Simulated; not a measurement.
TlBr:
```cif
data_BrTl
_chemical_formula_sum 'Tl1 Br1'
_space_group_name_H-M_alt 'P 1'
_space_group_IT_number 1
_cell_length_a 3.99124
_cell_length_b 3.99124
_cell_length_c 3.99124
_cell_angle_alpha 90.000
_cell_angle_beta 90.000
_cell_angle_gamma 90.000
loop_
_space_group_symop_operation_xyz
  'x, y, z'
loop_
_atom_site_label
_atom_site_type_symbol
_atom_site_fract_x
_atom_site_fract_y
_atom_site_fract_z
_atom_site_occupancy
Tl1 Tl 0.00000 0.00000 0.00000 1
Br1 Br 0.50000 0.50000 0.50000 1
```

Relaxed with r²SCAN+D4.

### Question
Decompose the optical modes at the zone centre into irreducible representations, and say which are infrared and Raman allowed.

### Answer
Point group m-3m: Γ_opt = T1u. Infrared: T1u. Raman: none.

### Question
Assign frequencies (DFPT, r²SCAN+D4 in a plane-wave PAW code; without the LO–TO term).

### Answer
T1u 35 cm⁻¹.

Space group Pm-3m (CsCl type). The cell was relaxed with r²SCAN+D4 under the symmetry of its start; phonons on a q-mesh show no instability. Spin–orbit coupling is left out wherever it is not named.

Potentials: the later of the program's two PAW sets.
